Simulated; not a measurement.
In DFT-r²SCAN with PAW potentials, GaSiSnN in the trigonal phase (R3m; Ga on 3a, N on 3a, Sn on 3a, Si on 3a) relaxes to a = 3.766 Å, c = 18.431 Å. Its formation energy from the elements is 0.30 eV/atom, with no fitted shifts.

Electronic character: metallic (no gap).

An equation-of-state fit gives a bulk modulus of 86.2 GPa. Bader charges are Ga +0.44, N -1.45, Sn +1.25, Si -0.24 e.

The start of the workflow was typed in or built on a structure type; neither database checked (COD, Materials Project) lists it. Its standing as an ambient phase is unchecked. The cell was relaxed with r²SCAN under the symmetry of its start; whether a distortion lowers the energy is not shown. Its formation energy is positive at this level, so the cell may be metastable or incomplete. The references are the lowest solids computed at this level, not always the standard phases (solids in place of the gases). Scalar-relativistic: spin–orbit coupling is off unless named, which matters more the heavier the elements.

Potentials: the earlier of the program's two PAW sets. The files were generated under PBE; for other functionals the program regenerates the frozen cores, and for LDA and PBEsol the local potential too.
